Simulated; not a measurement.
TaSe$_{2}$ in space group P6_3/mmc (No. 194; Ta on 2c, Se on 4f), plane-wave PAW r²SCAN, all energies at zero smearing, with the estimated change up to a 700 eV cutoff added, with one set of potentials and settings (totals compare only within such a set). Cell of 6 atoms (2 Ta, 4 Se): -41806.790 eV.

```json
[
 {"element": "Ta", "reference phase": "Im-3m, 1 atoms in the cell", "E (eV/atom)": "-9944.3222"},
 {"element": "Se", "reference phase": "P3_121, 3 atoms in the cell", "E (eV/atom)": "-5478.1269"}
]
```

Formation energy per atom, worked out: (-41806.790 − 2×(-9944.3222) − 4×(-5478.1269))/6 = -0.940 eV/atom (-91 kJ per mol of atoms), at 0 K, without zero-point energy or fitted corrections.

The workflow started from a Materials Project entry (that database holds measured and hypothetical structures alike); the Crystallography Open Database files this formula in space group No. 194, but the cells were not matched. Its standing as an ambient phase is unchecked. The cell was relaxed with r²SCAN under the symmetry of its start; its stability against distortions is not shown here. Spin order of the final state: ferromagnetic, chosen from 4 collinear starts compared on coarse meshes (ties went to the first, and starts can fall back to one state), not a proven ground state. Other orbital occupations within this spin state were not tried. No Hubbard U is applied. A crystal of weakly bound layers computed without a dispersion correction: the cell and the soft elastic constants depend strongly on that. The references are the lowest solids computed at this level, not always the standard phases. Scalar-relativistic: spin–orbit coupling is off unless named, which matters more the heavier the elements.

Potentials: the later of the program's two PAW sets.
